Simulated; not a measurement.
In DFT-PBE with PAW potentials, CoLi₅Nb₅O₁₈Ti in the trigonal phase (P3; Pearson symbol hP30) relaxes to a = 5.170 Å, c = 13.990 Å. Its formation energy from the elements is -2.46 eV/atom, with no fitted shifts.

The Kohn–Sham gap is 0.56 eV (indirect). The electron mass is 5.2, 5.2, 29 mₑ (principal values). The magnetic state found is ferromagnetic. The net moment is 0.10 μB per atom.

Bader charges are Co +1.31, Li +0.90, Nb +2.70 to +2.77, O -1.22 to -1.18, Ti +2.22 e.

The start of the workflow was typed in or built on a structure type; neither database checked (COD, Materials Project) lists it. Its standing as an ambient phase is unchecked. The PBE relaxation kept the symmetry of its start; whether a distortion lowers the energy is not shown. The final state is ferromagnetic, the only order run, not a proven ground state. No Hubbard U is applied. The references are the lowest solids computed at this level, not always the standard phases (solids in place of the gases). Scalar-relativistic: spin–orbit coupling is off unless named, which matters more the heavier the elements.

Potentials: the later of the program's two PAW sets.
